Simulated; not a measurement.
CaS (rock salt, Fm-3m), r²SCAN in a plane-wave PAW code: ε∞ = 4.59, cell volume 46.20 Å³. Infrared-active transverse modes:

```csv
ω_TO (cm⁻¹),oscillator strength S_xx (e²/amu)
228.5,0.3041
```

Question: Compute the static dielectric constant.

Answer: Each mode adds (4.921e7/V) S/ω²: 6.20. So ε0 = 10.8.

Question: What LO frequency does the Lyddane–Sachs–Teller relation give?

Answer: ω_LO = ω_TO √(ε0/ε∞) = 351 cm⁻¹.

The r²SCAN relaxation kept the symmetry of its start; phonons on a q-mesh show no instability.

Potentials: the later of the program's two PAW sets.
